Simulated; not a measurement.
**Does relaxation matter for the field gradients of SnO2 with fluorine replacing O?**

Start: a supercell of SnO2 (rutile type, P4_2/mnm) built from a refined structure from the COD, with all atoms left at the host's positions.

Space group Pmm2 (No. 25); a = 6.7005, b = 9.5595, c = 6.7005 Å.

| site | Wyckoff | site symmetry | x | y | z |
| --- | --- | --- | --- | --- | --- |
| Sn1 | 1a | mm2 | 0.0000 | 0.0000 | 0.0000 |
| Sn2 | 2g | m.. | 0.0000 | 0.3333 | 0.0000 |
| Sn4 | 1c | mm2 | 0.5000 | 0.0000 | 0.5000 |
| Sn5 | 2h | m.. | 0.5000 | 0.3333 | 0.5000 |
| Sn7 | 2g | m.. | 0.0000 | 0.1667 | 0.5000 |
| Sn8 | 1b | mm2 | 0.0000 | 0.5000 | 0.5000 |
| Sn10 | 2h | m.. | 0.5000 | 0.1667 | 0.0000 |
| Sn11 | 1d | mm2 | 0.5000 | 0.5000 | 0.0000 |
| F | 1a | mm2 | 0.0000 | 0.0000 | 0.3071 |
| O14 | 2g | m.. | 0.0000 | 0.3333 | 0.3071 |
| O16 | 1c | mm2 | 0.5000 | 0.0000 | 0.8071 |
| O17 | 2h | m.. | 0.5000 | 0.3333 | 0.8071 |
| O19 | 4i | 1 | 0.3071 | 0.1667 | 0.5000 |
| O20 | 2f | .m. | 0.3071 | 0.5000 | 0.5000 |
| O22 | 4i | 1 | 0.8071 | 0.1667 | 0.0000 |
| O23 | 2f | .m. | 0.8071 | 0.5000 | 0.0000 |
| O25 | 1a | mm2 | 0.0000 | 0.0000 | 0.6929 |
| O26 | 2g | m.. | 0.0000 | 0.3333 | 0.6929 |
| O28 | 1c | mm2 | 0.5000 | 0.0000 | 0.1929 |
| O29 | 2h | m.. | 0.5000 | 0.3333 | 0.1929 |

One atom of each set is listed; the run and its k-mesh use a cell of 36 atoms with edges of 6.70, 6.70, 9.56 Å.

The numbers come from a DFT calculation (PBE, plane waves and PAW, scalar-relativistic, collinear spin, 420 eV cutoff, Γ-centred 3×3×2 k-points, Fermi–Dirac smearing 0.01 eV). Start moments as typed (μB): 1 on each F, none on the rest.

The largest force at the start is 3.4 eV/Å. Relaxing the ions at fixed cell moves them by 0.134 Å at most (atom 1, Sn) and 0.049 Å rms.

| site | moved (Å) | first shell before | first shell after | V_zz before (10²¹ V/m²) | η before |
| --- | --- | --- | --- | --- | --- |
| Sn1 | 0.134 | 5 O at 2.05–2.06 Å, 1 F at 2.06 Å | 5 O at 2.01–2.04 Å, 1 F at 2.14 Å | 12.99 | 0.86 |
| Sn2 | 0.043 | 6 O at 2.05–2.06 Å | 6 O at 2.03–2.07 Å | 5.63 | 0.99 |
| Sn4 | 0.007 | 6 O at 2.05–2.06 Å | 6 O at 2.04–2.06 Å | 5.37 | 0.85 |
| Sn5 | 0.015 | 6 O at 2.05–2.06 Å | 6 O at 2.04–2.08 Å | 5.85 | 0.72 |
| Sn7 | 0.112 | 5 O at 2.05–2.06 Å, 1 F at 2.05 Å | 5 O at 2.01–2.03 Å, 1 F at 2.20 Å | 12.71 | 0.17 |
| Sn8 | 0.019 | 6 O at 2.05–2.06 Å | 6 O at 2.04–2.06 Å | 6.21 | 0.73 |
| Sn10 | 0.002 | 6 O at 2.05–2.06 Å | 6 O at 2.05–2.07 Å | -6.20 | 0.54 |
| Sn11 | 0.016 | 6 O at 2.05–2.06 Å | 6 O at 2.04–2.07 Å | 5.56 | 0.97 |
| F | 0.055 | 3 Sn at 2.05–2.06 Å | 3 Sn at 2.14–2.20 Å | -9.46 | 0.17 |
| O25 | 0.086 | 3 Sn at 2.05–2.06 Å | 3 Sn at 2.01–2.02 Å | -11.09 | 0.19 |
| O28 | 0.010 | 3 Sn at 2.05–2.06 Å | 3 Sn at 2.04–2.06 Å | -9.72 | 0.11 |

Problem. How do the gradients change?

Solution. 

```tsv
site	V_zz after	η after	change of V_zz
Sn1	10.36	0.97	-2.63
Sn2	6.37	0.35	+0.74
Sn4	5.48	0.20	+0.11
Sn5	6.21	0.15	+0.36
Sn7	13.12	0.03	+0.41
Sn8	6.28	0.03	+0.07
Sn10	-4.92	0.92	+1.28
Sn11	6.27	0.17	+0.71
F	-9.50	0.28	-0.04
O25	-11.01	0.03	+0.08
O28	-10.50	0.15	-0.78
```

The largest change of V_zz is on Sn1, from 12.99 to 10.36. In per cent, |V_zz| changes by -21 to +13 on Sn, 0 on F, -1 to +8 on O (all sites that start above 2). Where |V_zz| stays above 0.1 and the axes keep their order, η moves most on Sn11, from 0.97 to 0.17. On Sn5, Sn4 V_xx and V_yy change places (or their axes turn by over 50°), so the two values of η hide a larger change. The table leaves out 9 of the 20 sites, with |V_zz| up to 10.86; their tensors move by 1.64 at most along any direction. The statements above cover all sites. The host's own positions weren't relaxed first, so part of the change far from the defect can be the host's relaxation.

The defect repeats with the cell of 36 atoms, so it feels its images: sites between two images don't show the values beside a lone defect, and zeros or small values of η there can come from the images' arrangement. O and Sn carry a gradient in the pure host already, so the values there aren't the defect's effect alone. The defect cell has no gap above 0.1 eV on its mesh, so the values can hang on the smearing and the k-mesh. Without spin–orbit coupling (the program notes it for Sn) the gradients can shift by some per cent, and by up to a factor of two, as the program warns. The cell keeps the host's lattice, where the PBE pressure is 15 GPa. The start moments die out, and the run ends without spin.
Before: The neighbours have not yet relaxed around the defect (largest force 3.4 eV/Å), so the values at and beside it are those of a strained start, not of the defect in a real crystal.
After: The relaxation keeps the site symmetry mm2 of the start, so the impurity can move only along its axis; a distortion that would localise the partly filled state isn't explored.

Run times: of two timed runs behind this (inputs of 36 atoms), the shorter took 1.7 min of wall time and the longer 4 min, on 4 threads of Arm Neoverse V1. Launch command: `dft run input.yaml --threads 4 --pin off --max-ram 8192MiB --backend cpu --events-out ev --progress --plain --runs-dir out`. The machines were shared with other jobs. The program was a development build.
